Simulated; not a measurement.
According to plane-wave PAW PBE, Zr$_{2}$SN$_{2}$ in the trigonal phase (P-3m1; Zr on 2d, S on 1a, N on 2d) relaxes to a = 3.627 Å, c = 6.450 Å. S has 6 nearest neighbours from 2.83 Å (octahedral); N has 4 nearest neighbours from 2.14 Å (tetrahedral). Against the elements it lies at -1.69 eV/atom, with no fitted shifts.

It is gapped at this level: 0.60 eV (indirect). The valence maximum lies at Γ and the conduction minimum at K (2 equivalent valleys). The electron mass is 0.35, 0.35, 0.81 mₑ (principal values). The hole mass is 0.37, 0.47, 0.47 mₑ (principal values).

An equation-of-state fit gives a bulk modulus of 156 GPa.

The workflow started from a Materials Project entry (that database holds measured and hypothetical structures alike); the Crystallography Open Database files this formula in space group No. 164, but the cells were not matched. Whether it is the stable phase at ambient conditions was not checked. The PBE relaxation kept the symmetry of its start; whether a distortion lowers the energy is not shown. The run is not spin-polarised. The references are the lowest solids computed at this level, not always the standard phases (solids in place of the gases). Scalar-relativistic: spin–orbit coupling is off unless named, which matters more the heavier the elements.

Potentials: the later of the program's two PAW sets.
